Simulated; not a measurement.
# Ga started on a Sn site and Ga started on a Sn site, 10.66 Å apart on the ideal sites in cubic perovskite CsSnI3, 40 atoms, charge 0

All numbers come from an electronic-structure code (PAW, plane waves, no spin–orbit coupling) at the single k point (¼, ¼, ¼) without its symmetry partners. The atoms were relaxed with PBEsol in a fixed cell; other functionals are single points on those atoms unless said otherwise. The valence top and gap of the host come from its small cell on a dense mesh, with the band extrema sought between the mesh points, lined up by the mean potential, PBEsol gap 0.15 eV, r²SCAN gap 0.31 eV.

Cell: a = 12.314 Å, b = 12.314 Å, c = 12.314 Å, α = 90.00°, β = 90.00°, γ = 90.00°.

Nearest atoms after relaxation, from the placed atom (for vacancies from the middle of the vacant sites): I at 3.00 Å, I at 3.01 Å, I at 3.02 Å, I at 3.05 Å, I at 3.06 Å, I at 3.07 Å.

Chemical potentials μ are those of reference phases of the elements at zero temperature by the same functional (the usual solids, diamond for C, grey Sn, and the molecules H2, N2, O2, F2, Cl2, Br2 and S8).

```csv
functional,E(defect) − E(host) − Σ nμ + q·E_VBM (eV),monopole (eV),alignment (eV),formation energy at E_F = VBM (eV),moment (μB),"wall time, shared host"
PBEsol,1.88,0.00,0.00,1.88,0 (no spin),4.4 s on NVIDIA GB200 (relaxation)
```

Estimate the formation energy and moment that r²SCAN gives on these atoms.

1.50 eV at E_F = VBM, moment 0 (no spin).

The runs had no spin polarisation though PBEsol leaves holes or close levels at the Fermi level; a state of higher spin may be lower.

All elements are taken at their own reference at once; growth conditions shift these energies, within the limits that competing phases set.

The ideal cubic host may itself distort, and that gain is in these energies.

One k point and a cell of this size can leave errors of several tenths of an eV in such numbers.
